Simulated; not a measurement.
Input:

InN:
```yaml
crystal:
  lattice:
    - [0.00000, 2.31921, 2.31921]
    - [2.31921, 0.00000, 2.31921]
    - [2.31921, 2.31921, 0.00000]
  atoms:
    - { symbol: In, position: [0.00000, 0.00000, 0.00000] }
    - { symbol: N, position: [0.50000, 0.50000, 0.50000] }
```

This is the HSE06-relaxed structure.

Q: All from HSE06 (plane waves, PAW), unless another level is named. Estimate the smallest direct gap on the standard path.

A: 1.94 eV.

Q: And the band gap?

A: 1.05 eV (indirect).

Q: Give the conduction-band minimum.

A: at Γ.

Q: Give the valence-band maximum.

A: at L.

Space group Fm-3m (rock salt). This is a known high-pressure phase of the composition, computed here at zero pressure and temperature. The HSE06 relaxation kept the symmetry of its start; its stability against distortions is not shown here. The hybrid was solved on a coarse mesh, the path and, where they were found, the r²SCAN edge points; its band edges are the extreme levels among these. Scalar-relativistic: spin–orbit coupling is off unless named, which matters more the heavier the elements.

Potentials: the later of the program's two PAW sets.
